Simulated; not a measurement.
WSe$_{2}$:
```xyz
6
Lattice="3.3056 0.0000 0.0000 0.0000 5.9499 0.0000 0.0000 0.0000 34.0000" Properties=species:S:1:pos:R:3 pbc="T T F"
W      0.8264     4.8224    17.0853
W      2.4792     1.1275    16.9147
Se     2.4792     5.4515    18.8917
Se     0.8264     2.5181    18.4025
Se     0.8264     0.4984    15.1083
Se     2.4792     3.4318    15.5975
```
The layer is periodic in x and y and isolated along z.

Relaxed with PBE.

**Question.** All from the unnamed program at the PBE level (PAW), unless another level is named. Give the dynamical stability at Γ.

**Answer.** no clearly imaginary mode.

**Question.** Next, the highest zone-centre frequency?

**Answer.** 36.3 meV.

Space group P2_1/m (1T′-type). The layer was typed in or built on a layer type; whether it exists free-standing was not checked. Symmetry was held in the PBE relaxation. The run is not spin-polarised. Spin–orbit coupling is left out wherever it is not named.

Potentials: the later of the program's two PAW sets.
